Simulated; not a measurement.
Input:

Input:
```yaml
crystal:
  lattice:
    - [3.1510167429, 0.0, 0.0]
    - [-1.5755083714, 2.7288605471, 0.0]
    - [0.0, 0.0, 5.0480065048]
  atoms:
    - { symbol: Mg, position: [0.3333333333, 0.6666666667, 0.25] }
    - { symbol: Mg, position: [0.6666666667, 0.3333333333, 0.75] }
kpoints:
  mp_grid: { grid: [15, 15, 8] }
  band_path:
    path:
      - [[0.0, 0.0, 0.0], [0.5, 0.0, 0.0], [0.3333333333, 0.3333333333, 0.0], [0.0, 0.0, 0.0], [0.0, 0.0, 0.5], [0.5, 0.0, 0.5], [0.3333333333, 0.3333333333, 0.5], [0.0, 0.0, 0.5]]  # Γ-M-K-Γ-A-L-H-A
      - [[0.5, 0.0, 0.5], [0.5, 0.0, 0.0]]  # L-M
      - [[0.3333333333, 0.3333333333, 0.5], [0.3333333333, 0.3333333333, 0.0]]  # H-K
    npoints: 12
basis: { xc_grid: 2 }
hamiltonian:
  xc: pbe
  dispersion: d3bj
  pseudopotentials: { kind: paw }
scf:
  n_extra_bands: 8
  convergence: { dr2_threshold: 0.0000000001 }
  occupations: { method: gaussian, width: 0.1 }
checkpoint: { write: metal.run }
output:
  forces: true
  stress: true
  eigenvalues: true
  cutoff_correction: 700 eV
  dos:
    e_range: [-15.0, 12.0]
    de: 0.05
    nscf_kmesh: { grid: [23, 23, 12] }
    projected: { site_lists: { cell: [Mg] } }
```

Output (shortened):

```
Pseudopotential: Mg, paw, valence charge 10
Functional definition: PBE
Crystal: 2 atoms, lattice volume = 43.406 Å³
Basis set: ecut = 420 eV, 845 PW (Γ), exchange–correlation on 48×48×72 points (8 copies of the dense FFT grid, shifted against one another)
Bands: 18, of which v1, the nominal top of the filled ones, is band 10 counted from 1 (9 counted from 0)
Symmetry: 24 space group operations
Space group: P63/mmc (ITA 194), of the structure as read, at distance tolerance 3.5e-5 Å
k-points: 135 of 1800
SCF iter   1: F=—  HF=-3848.190905 eV  |F-HF|=—  |Δ(HF+E_count)|=         —  Δρ=1.02e-3  dr2=5.37e-4  ethr=1.77e-3  ⟨swp⟩=5.1  Hψ=11814  notcnv=0  defer=114
preconditioner: auto → none
SCF iter   2: F=—  HF=-3848.190771 eV  |F-HF|=—  |Δ(HF+E_count)|=   1.35e-4  Δρ=6.92e-4  dr2=2.51e-4  ethr=2.69e-6  ⟨swp⟩=2.9  Hψ=4656  notcnv=0  defer=154
SCF iter   3: F=—  HF=-3848.190780 eV  |F-HF|=—  |Δ(HF+E_count)|=   9.29e-6  Δρ=2.63e-4  dr2=1.68e-5  ethr=1.25e-6  ⟨swp⟩=2.0  Hψ=3128  notcnv=0  defer=154
SCF iter   4: F=—  HF=-3848.190751 eV  |F-HF|=—  |Δ(HF+E_count)|=   2.89e-5  Δρ=9.83e-5  dr2=2.03e-6  ethr=8.38e-8  ⟨swp⟩=2.1  Hψ=3285  notcnv=0  defer=154
SCF iter   5: F=—  HF=-3848.190748 eV  |F-HF|=—  |Δ(HF+E_count)|=   2.78e-6  Δρ=2.16e-5  dr2=8.01e-8  ethr=1.01e-8  ⟨swp⟩=2.0  Hψ=3441  notcnv=0  defer=154
SCF iter   6: F=—  HF=-3848.190748 eV  |F-HF|=—  |Δ(HF+E_count)|=   7.39e-8  Δρ=5.23e-6  dr2=4.83e-9  ethr=4.01e-10  ⟨swp⟩=2.0  Hψ=3236  notcnv=0  defer=154
SCF iter   7: F=—  HF=-3848.190748 eV  |F-HF|=—  |Δ(HF+E_count)|=   4.99e-9  Δρ=7.76e-7  dr2=1.21e-10  ethr=2.41e-11  ⟨swp⟩=2.0  Hψ=3194  notcnv=0  defer=154
SCF iter   8: F=-3848.190748 eV  HF=-3848.190748 eV  |F-HF|=3.18e-12  |Δ(HF+E_count)|=  1.14e-10  Δρ=1.06e-7  dr2=1.94e-12  ethr=1.00e-12  ⟨swp⟩=7.3  Hψ=8434  notcnv=0
SCF 1 converged in 8 iterations: F = -3848.190748 eV  dr2 = 1.94e-12
NSCF: frozen V_eff on 111 k-points
NSCF: frozen V_eff on 392 k-points
SCF converged after 8 iterations
Free energy (F): -3848.190748 eV
Harris-Foulkes:  -3848.190748 eV  (|F-HF|=3.18e-12)
Internal energy: -3848.186160 eV  (E = F + TS)
E sigma→0 (E₀):  -3848.188454 eV
Entropy (-TS):   -0.004589 eV (-2.294 meV/atom)
Estimated correction to a cutoff of 700 eV: -0.000485 eV
Fermi energy:    6.122930 eV
--- Per-component energies (eV) ---
  E_band       = -704.532468
  E_kinetic    = 150.423819
  E_local      = -3196.396344  (includes V_loc(G=0)·N_el)
  E_nonlocal   = 191.350200
  E_hartree    = 1139.921599
  E_xc         = -57.291102
  E_vxc        = -73.928094  (∫ρ·V_xc dr)
  E_paw        = -584.719347  (= ΣΔE_a)
  E_vpaw       = -55.825305  (= ΣTr[D̂ρ^β])
  E_aug_tail   = -0.000006  (compensation charges beyond the density's cutoff)
  E_ewald      = -1490.875122
  E_disp       = -0.599856  (pairwise vdW)
  E_smearing   = -0.004589  (= −TS)
  E_closure    =  0.000000  (closes the sum)
  Σ components = -3848.190748   (vs F -3848.190748, Δ=0.00e0)
  [band-id]    e_kinetic+e_local+e_nonlocal+2·e_hartree+e_vxc+e_vpaw+e_augmentation_tail = -704.532532   (vs E_band -704.532468, Δ=-6.33e-5)
--- Forces (eV/Å), atoms counted from 1 ---
  atom   1  Mg     0.00000000     0.00000000     0.00000000
  atom   2  Mg     0.00000000     0.00000000     0.00000000
  max |Σ_I F_I| component: 4.63e-18 eV/Å
--- Stress (GPa, compression-positive) ---
        0.002693       0.000000       0.000000
        0.000000       0.002693       0.000000
        0.000000       0.000000       0.001364
  P = ⅓ Tr σ = 0.0023 GPa (0.023 kbar)
--- Band table (eV; the first three rows and the last of 135) ---
  k-point 0: bands = ["-69.7942", "-69.7900", "-36.5691", "-36.5333", "-36.5333", "-36.5270", "-36.5268", "-36.5268", "-1.0522", "4.4283", "5.0126", "17.2378", "17.2378", "17.4430", "17.4430", "18.3258", "19.9087", "21.2093"]
  k-point 1: bands = ["-69.7940", "-69.7902", "-36.5675", "-36.5330", "-36.5330", "-36.5286", "-36.5270", "-36.5270", "-0.9593", "3.3688", "6.2298", "17.3085", "17.3085", "17.5008", "17.5008", "17.5700", "19.9692", "20.1055"]
  k-point 2: bands = ["-69.7936", "-69.7906", "-36.5630", "-36.5332", "-36.5323", "-36.5323", "-36.5277", "-36.5277", "-0.6812", "2.2248", "7.8469", "15.6739", "17.5115", "17.5115", "17.6652", "17.6652", "19.9441", "20.1297"]
  k-point 134: bands = ["-69.7895", "-69.7895", "-36.5595", "-36.5595", "-36.5497", "-36.5497", "-36.5345", "-36.5345", "6.2796", "6.2796", "6.7571", "6.7571", "7.7781", "7.7781", "17.6943", "17.6943", "17.7247", "17.7247"]
```

Cost: about 13 core-seconds (a rough figure) on shared cores.

Space group P6_3/mmc (hcp (Mg type)). The cell was relaxed with PBE+D3(BJ) under the symmetry of its start. The pairwise dispersion correction was not fitted to metals.

Potentials: the later of the program's two PAW sets.

The program is a plane-wave DFT code.
